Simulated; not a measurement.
Input file:

```yaml
crystal:
  lattice:
    - [0.0, 4.0646698445, 4.0646698445]
    - [4.0646698445, 0.0, 4.0646698445]
    - [4.0646698445, 4.0646698445, 0.0]
  atoms:
    - { symbol: K, position: [0.0, 0.0, 0.0] }
    - { symbol: Cd, position: [0.25, 0.25, 0.25] }
    - { symbol: Cd, position: [0.75, 0.75, 0.75] }
    - { symbol: Cd, position: [0.5, 0.5, 0.5] }
basis:
  ecutwfc: 420
kpoints:
  mp_grid: { grid: [10, 10, 10] }
hamiltonian:
  xc: pbesol
scf:
  occupations: { method: gaussian, width: 0.1 }
output:
  forces: true
  stress: true
  eigenvalues: true
```

Command:
```bash
dft run input.yaml --threads 1 --pin off --max-ram 1331MiB --backend cpu --events-out ev --progress --plain --runs-dir out
```

Method: DFT PBEsol, scalar-relativistic, plane waves, PAW.

Part of what the program printed, abridged (iterations and final results):

```
SCF iter   1: F=—  HF=-26067.543356 eV  |F-HF|=—  |Δ(HF+E_count)|=         —  Δρ=3.12e-3  dr2=1.06e-2  ethr=1.77e-3  ⟨swp⟩=7.8  Hψ=7736  notcnv=0  defer=3
SCF iter   2: F=—  HF=-26067.541075 eV  |F-HF|=—  |Δ(HF+E_count)|=   2.28e-3  Δρ=9.84e-4  dr2=1.34e-3  ethr=1.53e-5  ⟨swp⟩=2.0  Hψ=3095  notcnv=0  defer=5
SCF iter   3: F=—  HF=-26067.540723 eV  |F-HF|=—  |Δ(HF+E_count)|=   3.52e-4  Δρ=3.39e-4  dr2=1.92e-4  ethr=1.94e-6  ⟨swp⟩=2.2  Hψ=2952  notcnv=0  defer=5
SCF iter   4: F=—  HF=-26067.540677 eV  |F-HF|=—  |Δ(HF+E_count)|=   4.60e-5  Δρ=6.94e-5  dr2=1.43e-5  ethr=2.78e-7  ⟨swp⟩=2.0  Hψ=2931  notcnv=0  defer=5
SCF iter   5: F=—  HF=-26067.540680 eV  |F-HF|=—  |Δ(HF+E_count)|=   2.47e-6  Δρ=1.77e-5  dr2=7.33e-7  ethr=2.07e-8  ⟨swp⟩=2.0  Hψ=2037  notcnv=0  defer=5
SCF iter   6: F=-26067.540680 eV  HF=-26067.540680 eV  |F-HF|=1.26e-8  |Δ(HF+E_count)|=   2.34e-9  Δρ=5.53e-6  dr2=3.91e-8  ethr=1.45e-10  ⟨swp⟩=8.8  Hψ=7615  notcnv=0
SCF 1 converged in 6 iterations: F = -26067.540680 eV  dr2 = 3.91e-8
SCF converged after 6 iterations
Free energy (F): -26067.540680 eV
Harris-Foulkes:  -26067.540680 eV  (|F-HF|=1.26e-8)
Internal energy: -26067.531280 eV  (E = F + TS)
E sigma→0 (E₀):  -26067.535980 eV
Entropy (-TS):   -0.009399 eV (-2.350 meV/atom)
Fermi energy:    7.353118 eV
--- Per-component energies (eV) ---
  E_band       = -1669.801116
  E_kinetic    = 1766.164182
  E_local      = -11968.119827  (includes V_loc(G=0)·N_el)
  E_nonlocal   = 119.325880
  E_hartree    = 5441.245017
  E_xc         = -656.082417
  E_vxc        = -821.639549  (∫ρ·V_xc dr)
  E_paw        = -12802.224427  (= ΣΔE_a)
  E_vpaw       = -1648.031709  (= ΣTr[D̂ρ^β])
  E_aug_tail   = 0.000032  (compensation charges beyond the density's cutoff)
  E_ewald      = -7968.973484
  E_core_change = 1.133764  (= ΣΔE_core)
  E_smearing   = -0.009399  (= −TS)
--- Forces (eV/Å), atoms counted from 1 ---
  atom   1  K      0.00000000     0.00000000     0.00000000
  atom   2  Cd     0.00000000     0.00000000     0.00000000
  atom   3  Cd     0.00000000     0.00000000     0.00000000
  atom   4  Cd     0.00000000     0.00000000     0.00000000
--- Stress (GPa, compression-positive) ---
       -2.961477       0.000000       0.000000
        0.000000      -2.961477       0.000000
        0.000000       0.000000      -2.961477
  P = ⅓ Tr σ = -2.9615 GPa (-29.615 kbar)
--- Band table (eV; the first three rows and the last of 47) ---
  k-point 0: bands = ["-95.1622", "-95.1622", "-95.0134", "-56.2458", "-56.2458", "-56.2458", "-56.2455", "-56.2455", "-56.2455", "-56.0956", "-56.0956", "-56.0956", "-23.4670", "-7.0612", "-7.0612", "-7.0612", "-1.2760", "-1.2760", "-1.1661", "-1.1661", "-1.1661", "-1.1637", "-1.1637", "-1.1637", "-0.9888", "-0.9888", "-0.8780", "-0.8780", "-0.8729", "-0.8729", "-0.8729", "1.5186", "6.8112", "8.4164", "8.4771", "8.4771", "8.4771", "9.6279", "9.6279", "9.6279", "11.8920", "11.8920"]
  k-point 1: bands = ["-95.1622", "-95.1622", "-95.0134", "-56.2458", "-56.2458", "-56.2458", "-56.2455", "-56.2455", "-56.2455", "-56.0956", "-56.0956", "-56.0956", "-23.4670", "-7.0625", "-7.0613", "-7.0613", "-1.2679", "-1.2679", "-1.1930", "-1.1803", "-1.1803", "-1.1520", "-1.1520", "-1.1354", "-0.9963", "-0.9963", "-0.8805", "-0.8805", "-0.8776", "-0.8674", "-0.8674", "1.5936", "6.5130", "7.8995", "8.4165", "8.4165", "8.7221", "9.6393", "9.6393", "10.4345", "11.7470", "11.7470"]
  k-point 2: bands = ["-95.1622", "-95.1622", "-95.0134", "-56.2457", "-56.2457", "-56.2457", "-56.2455", "-56.2455", "-56.2455", "-56.0956", "-56.0956", "-56.0956", "-23.4669", "-7.0659", "-7.0617", "-7.0617", "-1.2449", "-1.2449", "-1.2152", "-1.1965", "-1.1965", "-1.1420", "-1.1420", "-1.1087", "-1.0157", "-1.0157", "-0.8909", "-0.8875", "-0.8875", "-0.8547", "-0.8547", "1.8177", "5.8029", "7.3678", "8.2720", "8.2720", "9.2442", "9.6577", "9.6577", "11.3213", "11.7028", "11.7028"]
  k-point 46: bands = ["-95.1622", "-95.1622", "-95.0134", "-56.2458", "-56.2458", "-56.2457", "-56.2456", "-56.2455", "-56.2455", "-56.0956", "-56.0956", "-56.0956", "-23.4666", "-7.0709", "-7.0677", "-7.0645", "-1.2300", "-1.2266", "-1.2184", "-1.2069", "-1.1652", "-1.1597", "-1.1363", "-1.0891", "-1.0622", "-1.0324", "-0.9358", "-0.9150", "-0.8819", "-0.8507", "-0.8090", "4.0873", "4.1240", "4.4833", "6.3763", "8.5331", "9.7749", "10.1795", "11.4402", "11.8973", "13.2274", "13.3793"]
```

Self-consistency was reached.

Timing: the PBEsol single point behind this (4 atoms in its input) took 12 s on one thread (processor not recorded). The program was a development build.
